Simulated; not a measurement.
ScOF:
Space group P2₁/c (No. 14); a = 5.092 Å, b = 5.067 Å, c = 5.157 Å, α = γ = 90.00°, β = 100.12°

```csv
atom,site,symmetry,x,y,z
Sc,4e,1,0.6925,0.4708,0.2882
O,4e,1,0.4548,0.2463,0.4881
F,4e,1,0.0571,0.6743,0.3426
```

Relaxed at zero pressure with plane-wave PAW LDA.

Problem. The volume is lowered by 3 % and shape and atoms relax at that volume. What pressure results, and how do the axes share the change?

Solution. 5.3 GPa; a -1.4 %, b -0.7 %, c -1.1 %; the energy rises by 5 meV/atom.

Problem. The gap sampled on the k-mesh is 4.55 eV before. And after?

Solution. 4.57 eV.

Problem. Give the new structure.

Solution. 
Space group P2₁/c (No. 14); a = 5.021 Å, b = 5.032 Å, c = 5.102 Å, α = γ = 90.00°, β = 99.76°

```
atom  site  symmetry       x       y       z
----  ----  --------  ------  ------  ------
Sc      4e         1  0.6929  0.4695  0.2873
O       4e         1  0.4517  0.2457  0.4883
F       4e         1  0.0604  0.6679  0.3361
```

The phase is kept; no other phase was compared at this pressure.

Space group P2_1/c. The workflow started from a Materials Project entry (that database holds measured and hypothetical structures alike); the Crystallography Open Database copy checked does not list it. Its standing as an ambient phase is unchecked. The cell was relaxed with LDA under the symmetry of its start; of distortions, only those at the zone centre were tested. No spin polarisation was allowed.

Potentials: the later of the program's two PAW sets.
